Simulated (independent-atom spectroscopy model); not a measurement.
## X-ray reflectivity of Cr / GaN

Calculated: specular X-ray reflectivity by Parratt recursion with Névot-Croce roughness and Henke factors; no beam divergence or background; θ is the grazing angle of incidence, not 2θ. Photon energy 6930.3 eV; layers from the top.

```tsv
layer	density (g/cm³)	thickness (nm)	roughness of its top (nm)
Cr	6.36	22.5	0.41
GaN	6.15	substrate	0.31
```

(θ (°), log₁₀ R): (0.100, -0.03), (0.150, -0.05), (0.200, -0.07), (0.250, -0.09), (0.300, -0.13), (0.350, -0.20), (0.400, -0.44), (0.450, -0.88), (0.500, -1.26), (0.550, -1.42), (0.600, -1.71), (0.650, -1.95), (0.700, -2.01), (0.750, -2.15), (0.800, -2.39), (0.850, -2.53), (0.900, -2.54), (0.950, -2.64), (1.000, -2.86), (1.050, -2.99), (1.100, -2.98), (1.150, -3.04), (1.200, -3.22), (1.250, -3.38), (1.300, -3.37), (1.350, -3.38), (1.400, -3.52), (1.450, -3.71), (1.500, -3.74), (1.550, -3.70), (1.600, -3.78), (1.650, -3.97), (1.700, -4.08), (1.750, -4.03), (1.800, -4.04), (1.850, -4.19), (1.900, -4.38), (1.950, -4.37), (2.000, -4.32), (2.050, -4.40)

The reflectivity stays below one half from 0.4° on. Away from its ends the grid shows 3 minima deeper than 0.02 in log₁₀ R, and log₁₀ R is -4.4 at 2.05°.
